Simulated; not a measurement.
Mg2Ge:
```yaml
crystal:
  lattice:
    - [0.00000, 3.18347, 3.18347]
    - [3.18347, 0.00000, 3.18347]
    - [3.18347, 3.18347, 0.00000]
  atoms:
    - { symbol: Ge, position: [0.00000, 0.00000, 0.00000] }
    - { symbol: Mg, position: [0.25000, 0.25000, 0.25000] }
    - { symbol: Mg, position: [0.75000, 0.75000, 0.75000] }
```

Relaxed with r²SCAN. Special points in fractions of this cell's reciprocal vectors: Γ (0.000, 0.000, 0.000); X (0.500, 0.000, 0.500); U (0.625, 0.250, 0.625); K (0.375, 0.375, 0.750); L (0.500, 0.500, 0.500); W (0.500, 0.250, 0.750).

Question: List the band energies nearest the valence-band maximum at these points for the unnamed program at the r²SCAN with spin–orbit coupling level (PAW).

Answer: In eV from the valence-band maximum; about four levels below and three above (degenerate sets whole), none deeper than 8.9 eV; points with the same levels are listed once.

```tsv
k	below	above
Γ	0.00 0.00 0.00 0.00	1.61 1.61 3.11 3.11
X	-2.19 -2.19 -2.12 -2.12	0.37 0.37 0.93 0.93
U	-3.65 -3.65 -1.80 -1.80	1.02 1.02 3.51 3.51
L	-0.88 -0.88 -0.77 -0.77	1.50 1.50 3.04 3.04 3.04 3.04
W	-3.78 -3.78 -2.83 -2.83	3.05 3.05 4.18 4.18
```

Space group Fm-3m (anti-fluorite). The cell was relaxed with r²SCAN under the symmetry of its start; of distortions, only those at the zone centre were tested.

Potentials: the later of the program's two PAW sets.
